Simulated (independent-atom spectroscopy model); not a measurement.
Calculated for a thin film: kinematic factor at the mean atomic weight, Rutherford cross section in the laboratory frame with L'Ecuyer screening, area = atoms × cross section. Energy loss, isotope splitting and nuclear resonances are left out, resolution is ideal, and atoms about as light as the ion give no peak. Conditions: 3 MeV ⁷Li ions, scattering angle 120°.

**Question.** Which composition gives this spectrum?

```csv
energy (keV),relative intensity
2092,14.4
2543,100.0
```

In this model the signal per atom, relative to the largest, is 0.288 for the peak at 2092, 1.00 for the peak at 2543.

A. NiTe₂
B. Ni₃Te₄
C. Ni₃Te₂
D. Ni₂Te

**Answer.** A. Assignments: 2092 Ni, 2543 Te. Intensity over signal per atom gives Ni 14.4/0.288 ≈ 50, Te 100.0/1.00 ≈ 100, in the ratio 1 : 2.
